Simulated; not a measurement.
# Calculated ¹⁷O NMR of the central transition for H5BrO2

Cell: a Materials Project structure (computed, not necessarily an observed phase), atoms as given.

Space group P2_1/c (No. 14); a = 4.1419, b = 12.3597, c = 6.9578 Å, β = 100.81°.

| site | Wyckoff | site symmetry | x | y | z |
| --- | --- | --- | --- | --- | --- |
| H1 | 4e | 1 | 0.2443 | 0.6025 | 0.9014 |
| H5 | 4e | 1 | 0.2343 | 0.4845 | 0.8066 |
| H9 | 4e | 1 | 0.3918 | 0.6442 | 0.4219 |
| H13 | 4e | 1 | 0.4406 | 0.9051 | 0.1648 |
| H17 | 4e | 1 | 0.7024 | 0.8115 | 0.0766 |
| Br | 4e | 1 | 0.0286 | 0.8289 | 0.6565 |
| O25 | 4e | 1 | 0.3338 | 0.5568 | 0.8084 |
| O29 | 4e | 1 | 0.5599 | 0.6243 | 0.5387 |

One atom of each set is listed.

All values are calculated (DFT, r2SCAN, plane waves and PAW, scalar-relativistic, 500 eV cutoff, Γ-centred 6×2×4 k-points, Fermi–Dirac smearing 0.02 eV), not measured.

¹⁷O has I = 5/2 and Q = -25.58 mb (Pyykkö 2018); at 18.8 T its Larmor frequency is ν₀ = 108.6 MHz. Only the quadrupole interaction is simulated: positions count from each site's isotropic chemical shift, and shift anisotropy, dipolar and J coupling are left out.

The O sites: O25 (4 atoms; 3 H at 0.98–1.26 Å); O29 (4 atoms; 3 H at 0.99–1.14 Å).

Fitted components of the simulated spectrum:

```
component  |C_Q| (MHz)     η
        A         8.30  0.47
        B         9.90  0.49
```

(1) Which site most likely gives which component?

Results:

(1) By the calculation, A is O29, B is O25. Like point charges on the first shell alone (each adding as 1/d³) would give the same order.

Hardware: 1 thread of Arm Neoverse V1 (aarch64; 8 cores open to the job, memory cap 2.5 GiB, no GPU), a shared host with a load of 0.4 a core. Wall time 2.5 min, CPU time 2.5 min, peak memory 1.6 GiB.
